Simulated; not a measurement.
Crystals of one structure type (wurtzite) and one family of elements, relaxed and computed with DFT-LDA with PAW potentials.

| crystal | V (Å³/atom) | highest Γ mode, no LO–TO term (cm⁻¹) |
|---|---|---|
| BN | 5.76 | 1135 |
| GaN | 11.05 | 698 |
| BP | 11.32 | 817 |
| BAs | 13.23 | 714 |
| GaAs | 21.97 | 270 |
| AlAs | 22.29 | 364 |
| InP | 24.71 | ? |

Question: Fit a straight line to ln ω against ln V and predict the withheld value.

Answer: Least squares on the 6 shown rows: ln ω = -1.00 × ln V + (8.952), with a scatter of 17 %. For InP this gives 313. The run itself gave 334, within the scatter.

Not the usual ambient phase: BN, wurtzite; BP, wurtzite; BAs, wurtzite; GaAs, wurtzite; AlAs, wurtzite; InP, wurtzite. All cells were relaxed under the symmetry of their starts (and spin orders); stability against distortions was not tested throughout. Scalar-relativistic: spin–orbit coupling is off unless named, which matters more the heavier the elements.

Potentials: the later of the program's two PAW sets.
